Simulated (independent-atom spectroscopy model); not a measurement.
Simulated ion backscattering from a thin film (Rutherford cross sections with L'Ecuyer screening, mean atomic weights, no energy loss or resonances); ideal resolution, and atoms about as light as the ion give no peak. Conditions: 2.3 MeV ⁴He ions, scattering angle 170°.

Task: Which composition gives this spectrum?

```
energy (keV)  relative intensity
        1271                56.6
        1649               100.0
```

In this model the signal per atom, relative to the largest, is 0.339 for the peak at 1271, 1.00 for the peak at 1649.

A. TiAl₃
B. Ti₃Al₅
C. Ti₅Al₁₁
D. Ti₃Al

Result: B. Assignments: 1271 Al, 1649 Ti. Intensity over signal per atom gives Al 56.6/0.339 ≈ 170, Ti 100.0/1.00 ≈ 100, in the ratio 5 : 3.
